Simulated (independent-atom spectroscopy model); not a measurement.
## X-ray reflectivity of SiO₂ / Al / CeO₂ / MoS₂ / Si

Model calculation of the specular X-ray reflectivity by Parratt recursion with Névot-Croce roughness and Henke factors; no beam divergence or background; θ is the grazing angle of incidence, not 2θ. Photon energy 8047.8 eV; layers from the top.

```
layer  density (g/cm³)  thickness (nm)  roughness of its top (nm)
 SiO₂                2            5.75                       0.97
   Al             2.38             1.6                       0.53
 CeO₂             6.51            41.2                       0.48
 MoS₂             4.49            24.1                       0.63
   Si             2.33       substrate                       0.42
```

```
θ (°)  log₁₀ R
 0.06    -0.01
 0.07    -0.01
 0.08    -0.01
 0.09    -0.01
  0.1    -0.01
 0.11    -0.01
 0.12    -0.01
 0.13    -0.02
 0.14    -0.02
 0.15    -0.02
 0.16    -0.02
 0.17    -0.03
 0.18    -0.03
 0.19    -0.03
  0.2    -0.04
 0.21    -0.05
 0.22    -0.05
 0.23    -0.06
 0.24    -0.07
 0.25    -0.08
 0.26    -0.10
 0.27    -0.12
 0.28    -0.14
 0.29    -0.17
  0.3    -0.21
 0.31    -0.27
 0.32    -0.35
 0.33    -0.46
 0.34    -0.61
 0.35    -0.80
 0.36    -0.97
 0.37    -1.12
 0.38    -1.30
 0.39    -1.46
  0.4    -1.59
 0.41    -1.72
 0.42    -1.79
 0.43    -1.74
 0.44    -1.71
 0.45    -1.80
 0.46    -2.01
 0.47    -2.19
 0.48    -2.07
 0.49    -1.91
  0.5    -1.88
 0.51    -1.95
 0.52    -2.06
 0.53    -2.09
 0.54    -2.07
 0.55    -2.11
```

The reflectivity stays below one half from 0.32° on. Away from its ends the grid shows 2 minima deeper than 0.02 in log₁₀ R, and log₁₀ R is -2.1 at 0.55°.
